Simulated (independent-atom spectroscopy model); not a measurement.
Model calculation of the refractive index n = 1 − δ + i β from Henke atomic scattering factors, independent atoms; the tables cover 30 eV to 30 keV.

The intended calculation: La₃Ge₆Pd₄Pt₂, density 9.24 g/cm³, photon energy 6930.3 eV.

Task: This was typed. What does the program do?

```yaml
formula: La3Ge6Pd4Pt2
density: 9.24   # g/cm3
photon_energy: 6.9303   # eV
```

Result: It refuses the input: photon energy outside the tables. The energy was typed in keV where eV is read. The sound input gives δ = 3.259e-05 and β = 3.979e-06.
